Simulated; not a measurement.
Consider the following.

EuIn$_{2}$:
```yaml
crystal:
  lattice:
    - [4.98812, 0.00000, 0.00000]
    - [-2.49406, 4.31983, 0.00000]
    - [0.00000, 0.00000, 7.84419]
  atoms:
    - { symbol: Eu, position: [0.00000, 0.00000, 0.25000] }
    - { symbol: Eu, position: [0.00000, 0.00000, 0.75000] }
    - { symbol: In, position: [0.33333, 0.66667, 0.45461] }
    - { symbol: In, position: [0.66667, 0.33333, 0.54539] }
    - { symbol: In, position: [0.66667, 0.33333, 0.95461] }
    - { symbol: In, position: [0.33333, 0.66667, 0.04539] }
```
The run is spin-polarised.

This is the r²SCAN-relaxed structure.

Task: All from r²SCAN (plane waves, PAW), unless another level is named. Predict the magnetic order.

Result: ferromagnetic.

Space group P6_3/mmc. The workflow started from a Materials Project entry (that database holds measured and hypothetical structures alike); the Crystallography Open Database files this formula in space group No. 194, but the cells were not matched. Its standing as an ambient phase is unchecked. The cell was relaxed with r²SCAN under the symmetry of its start; whether a distortion lowers the energy is not shown. The final state is ferromagnetic, chosen from 4 collinear starts compared on coarse meshes (ties went to the first, and starts can fall back to one state), not a proven ground state. The 4f shell is in the valence, and the state reached may lie above the lowest one. Other orbital occupations within this spin state were not tried. No Hubbard U is applied. Scalar-relativistic: spin–orbit coupling is off unless named, which matters more the heavier the elements.

Potentials: the later of the program's two PAW sets.
